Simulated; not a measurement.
## From formation energies to a reaction energy: Ge3Pd

These are results of DFT PBE, scalar-relativistic, plane waves, PAW, not measurements. Settings: cutoff 420 eV, Γ-centred meshes spaced at most about 0.3 Å⁻¹, and about 0.25 Å⁻¹ or finer for metals (2π included), Gaussian smearing. No spin polarisation.

Formation energies are uncorrected and refer to the elements' standard structures at the same level.

These are static total energies at zero pressure.

A trial structure of Ge3Pd (reached from: random cell; relaxed: space group Pm-3m (No. 221), a = 4.146 Å) has a formation energy of 0.072 eV/atom. At its composition the lowest mixture among the elements and 5 reference phases computed alike (others may be missing) consists of these:

```json
{"phase": "Ge (solid)", "source": "element", "ΔE_f (eV/atom)": "-0.003"}
{"phase": "GePd (Pnma)", "source": "Materials Project", "ΔE_f (eV/atom)": "-0.456"}
```

The lowest database cell of Ge (-0.003) lies slightly below the reference, hence the non-zero entry.

Question: Write the balanced decomposition and find its energy per atom, per formula unit and per mole of formula units.

Answer: Balancing Ge and Pd gives Ge3Pd → 2 Ge + GePd. The left side holds 4 atoms, and the products take 2/4 (Ge) and 2/4 (GePd) of them. The mixture therefore lies at 2/4 × (-0.003) + 2/4 × (-0.456) = -0.230 eV/atom. The reaction energy is -0.230 − (0.072) = -0.302 eV/atom. Times 4 atoms that is -1.208 eV per Ge3Pd, and times 96.485 it is -117 kJ per mole of Ge3Pd. Decomposition is downhill, so the trial structure is unstable against this mixture.
